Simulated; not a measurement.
ZnCu$_{2}$GeS$_{4}$:
```xyz
8
Lattice="-2.6533 2.6533 5.2637 2.6533 -2.6533 5.2637 2.6533 2.6533 -5.2637" Properties=species:S:1:pos:R:3 pbc="T T T"
Cu     0.0000     0.0000     0.0000
Cu     0.0000     2.6533     2.6319
Zn     2.6533     0.0000     2.6319
Ge     0.0000     0.0000     5.2637
S      1.2858     1.3264     3.9698
S      1.3675     1.3269    -1.2939
S      1.3264    -1.2858     6.5576
S      1.3269     3.9391     1.2939
```

Relaxed with r²SCAN.

Question: Map the electron localisation function on the plane through (0.000, 0.000, 0.000) spanned by u = [1, 1, 0] and v = [1, -1, 0] in lattice vectors, from r²SCAN in a plane-wave PAW code.

Answer: x is the fraction of u, y of v (the angle between them is 90°; rows are the nearest grid lines); atoms in the plane: Cu at (0.00, 0.00), Cu at (0.50, 0.50), Ge at (0.00, 0.50), Ge at (0.50, 0.00), S at (0.12, 0.25), S at (0.62, 0.75), S at (0.12, 0.75), S at (0.62, 0.25).
```
y \ x   0.000  0.100  0.175  0.275  0.375  0.450  0.550  0.625  0.725  0.825  0.900   1.00
------  -----  -----  -----  -----  -----  -----  -----  -----  -----  -----  -----  -----
1.00    0.931  0.142  0.045  0.014  0.226  0.121  0.121  0.226  0.014  0.045  0.142  0.931
0.921   0.262  0.296  0.307  0.016  0.151  0.303  0.401  0.596  0.168  0.031  0.153  0.262
0.842   0.204  0.891  0.729  0.065  0.043  0.225  0.824  0.735  0.661  0.021  0.093  0.204
0.763   0.581  0.133  0.702  0.213  0.015  0.092  0.807  0.005  0.780  0.030  0.021  0.581
0.684   0.532  0.615  0.816  0.181  0.031  0.137  0.870  0.666  0.600  0.024  0.041  0.532
0.605   0.332  0.773  0.630  0.037  0.098  0.185  0.145  0.704  0.139  0.028  0.212  0.332
0.526   0.021  0.334  0.073  0.011  0.136  0.294  0.288  0.152  0.013  0.043  0.296  0.021
0.474   0.021  0.334  0.073  0.011  0.136  0.294  0.288  0.152  0.013  0.043  0.296  0.021
0.395   0.332  0.773  0.630  0.037  0.098  0.185  0.145  0.704  0.139  0.028  0.212  0.332
0.316   0.532  0.615  0.816  0.181  0.031  0.137  0.870  0.666  0.600  0.024  0.041  0.532
0.237   0.581  0.133  0.702  0.213  0.015  0.092  0.807  0.005  0.780  0.030  0.021  0.581
0.158   0.204  0.891  0.729  0.065  0.043  0.225  0.824  0.735  0.661  0.021  0.093  0.204
0.0789  0.262  0.296  0.307  0.016  0.151  0.303  0.401  0.596  0.168  0.031  0.153  0.262
0.000   0.931  0.142  0.045  0.014  0.226  0.121  0.121  0.226  0.014  0.045  0.142  0.931
```

The density is the valence pseudo-density with augmentation charge, so density and ELF within about 1 Å of a nucleus are not all-electron values.

Space group I-4. The cell was relaxed with r²SCAN under the symmetry of its start. No spin polarisation was allowed.

Potentials: the later of the program's two PAW sets.
